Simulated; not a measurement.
Given:

Co₂N:
```yaml
crystal:
  lattice:
    - [2.76256, 0.00000, 0.00000]
    - [-1.38128, 2.39245, 0.00000]
    - [0.00000, 0.00000, 4.06443]
  atoms:
    - { symbol: N, position: [0.00000, 0.00000, 0.00000] }
    - { symbol: Co, position: [0.33333, 0.66667, 0.24235] }
    - { symbol: Co, position: [0.66667, 0.33333, 0.75765] }
```

This is the PBEsol-relaxed structure.

Task: All from PBEsol in a plane-wave PAW code, unless another level is named. Estimate the bulk modulus (Birch–Murnaghan fit).

Result: 208 GPa.

Task: What about the highest zone-centre frequency?

Result: 465 cm⁻¹.

Space group P-3m1 (anti-CdI2 type). A made-up cell: these elements were put on the sites of a structure type; neither database checked (COD, Materials Project) lists it. COD files the formula under space group No. 58. Its standing as an ambient phase is unchecked. The PBEsol relaxation kept the symmetry of its start; its stability against distortions is not shown here. The workflow began spin-polarised and lost its moments. As this level gives no gap, phonon frequencies hold no LO–TO term and depend on the k-mesh and smearing (Fermi–Dirac, 0.1 eV here).

Potentials: the earlier of the program's two PAW sets. The files were generated under PBE; for other functionals the program regenerates the frozen cores, and for LDA and PBEsol the local potential too.
